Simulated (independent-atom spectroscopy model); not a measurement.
## Fe₃RhN: X-ray fluorescence

Material: Fe₃RhN, density 8.346 g/cm³ (from a DFT-relaxed cell). Calculated with the Sherman equation for a thick sample under monochromatic light: primary fluorescence only, ideal detector. Only a fixed set of main lines is modelled (Kα, Kβ; from Sc Lℓ, Lη, Lα, Lβ1-4,6,15, Lγ1-3; from Gd Mα and Mβ, which are rough), and Siegbahn partners within 80 eV are merged at their weighted mean. Lines under 1 keV or 0.3 % are left out.

Input settings:

```yaml
task: "xrf"
elements: ["Fe", "Rh", "N"]
counts: [3, 1, 1]
density: 8.346   # g/cm^3
photon_energy: 40.0   # keV
incidence_angle: 45   # deg
take_off_angle: 45   # deg
```

Conditions: 40 keV photons, incidence 45°, take-off 45° from the surface.

```csv
energy (keV),assignment,relative intensity,depth (μm)
2.696,"Rh Lα1,2",0.31,1.3
6.400,"Fe Kα1,2",4.3,4.8
7.058,"Fe Kβ1,3",0.74,6.2
20.074,Rh Kα2,52.0,30
20.216,Rh Kα1,100.0,30
22.715,"Rh Kβ1,3",33.5,38
23.172,Rh Kβ2,5.7,39
```

The depth is the 1/e sampling depth of each line in this geometry.

Q: How do the shares of the listed intensity compare with the atomic fractions?

A: Rh: 97.4 % of the intensity, 20.0 % of the atoms; Fe: 2.6 % of the intensity, 60.0 % of the atoms. Excitation, fluorescence yield and absorption in the matrix differ from line to line. No peak is listed for N (not excited, outside the range or under the cut).
